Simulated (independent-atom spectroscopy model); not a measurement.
# Simulated characterisation of LaFe₂Ge₂

Density 7.202 g/cm³ (from a DFT-relaxed cell); formula mass 396 g/mol; mass fractions La 35.1 %, Fe 28.2 %, Ge 36.7 %.

**Neutron scattering length density.** Computed from tabulated neutron scattering lengths and cross sections; absorption goes as the wavelength, and magnetic scattering is left out.

Wavelength 10 Å.

```
Scattering length density                                : 4.77 × 10⁻⁶ Å⁻²
Critical q                                               : 0.0155 Å⁻¹
Absorption coefficient                                   : 1.13 cm⁻¹
Incoherent coefficient                                   : 0.0251 cm⁻¹
N × coherent cross section (no crystal structure)        : 0.524 cm⁻¹
1/e length, absorption and incoherent                    : 8.68 mm
X-ray scattering length density at Cu Kα (rₑNΣf₁, Henke) : 51.6 × 10⁻⁶ Å⁻²
```

**Ion backscattering.** Simulated ion backscattering from a thin film (Rutherford cross sections with L'Ecuyer screening, mean atomic weights, no energy loss or resonances); ideal resolution, and atoms about as light as the ion give no peak.

Conditions: 0.3 MeV ¹H ions, scattering angle 165°.

```
energy (keV)  assignment  relative intensity  kinematic factor  cross section (b/sr)
       279.5          Fe                42.6            0.9315                  9.94
       284.1          Ge                64.3            0.9469                  15.0
       291.6          La               100.0            0.9719                  46.7
```
